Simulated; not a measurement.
**Mn₃Ge, first-principles data**

Mn$_{3}$Ge:
```cif
data_GeMn3
_chemical_formula_sum 'Mn3 Ge1'
_space_group_name_H-M_alt 'P 1'
_space_group_IT_number 1
_cell_length_a 4.00907
_cell_length_b 4.00907
_cell_length_c 4.00907
_cell_angle_alpha 60.000
_cell_angle_beta 60.000
_cell_angle_gamma 60.000
loop_
_space_group_symop_operation_xyz
  'x, y, z'
loop_
_atom_site_label
_atom_site_type_symbol
_atom_site_fract_x
_atom_site_fract_y
_atom_site_fract_z
_atom_site_occupancy
Mn1 Mn 0.25000 0.25000 0.25000 1
Mn2 Mn 0.75000 0.75000 0.75000 1
Mn3 Mn 0.50000 0.50000 0.50000 1
Ge1 Ge 0.00000 0.00000 0.00000 1
```
The run is spin-polarised; directions of the spins, atom by atom: ↓ ↓ ↑ 0.

Space group Fm-3m (No. 225); conventional cell a = 5.670 Å, b = 5.670 Å, c = 5.670 Å, α = 90.00°, β = 90.00°, γ = 90.00°.

Method: PBEsol (plane waves, PAW). Geometry: relaxed at this level of theory. Other levels are named where they apply.

Cell and energy:

| Item | Value |
|---|---|
| Volume per atom | 11.39 Å³ |
| Density | 8.65 g/cm³ |
| Formation energy from the elements (no fitted shifts) | -0.10 eV/atom |

Electronic structure:

| Property | Result |
|---|---|
| Electronic character | metallic (no gap) |
| Density of states at the Fermi level | 0.64 states/eV per atom (mean over ±0.08 eV) |

Magnetism:

| Quantity | Value |
|---|---|
| Magnetic order | ferrimagnetic |
| Net moment | 0.26 μB per atom |

Mechanics:

| Property | Result |
|---|---|
| Bulk modulus (Birch–Murnaghan fit) | 2190 kbar |
| Pressure derivative B′ | 4.4 |
| Mechanical stability | stable (all eigenvalues of C positive) |
| Hill bulk and shear moduli | 213 and 93.9 GPa |
| Young's modulus | 246 GPa |
| Poisson's ratio | 0.31 |
| Debye temperature from the elastic constants | 487 K |

The workflow started from a Materials Project entry (that database holds measured and hypothetical structures alike); the Crystallography Open Database copy checked does not list it. This is the cubic Heusler (D0₃) form; the well-known phases of Mn₃Ge are hexagonal (D0₁₉) and tetragonal (D0₂₂), and their energies were not compared here. The PBEsol relaxation kept the cubic symmetry of its start, which this spin order leaves whole; whether a distortion lowers the energy is not shown. Magnetic state: ferrimagnetic, chosen from 4 collinear starts compared on coarse meshes (ties went to the first, and starts can fall back to one state), not a proven ground state. As this level gives no gap, shear constants depend on the k-mesh and smearing (Fermi–Dirac, 0.1 eV here). On the denser mesh and wider smearing of the elastic run this cell carries a stress of 0.4 GPa. The references are the lowest solids computed at this level, not always the standard phases. Spin–orbit coupling is left out wherever it is not named.

Potentials: the later of the program's two PAW sets.
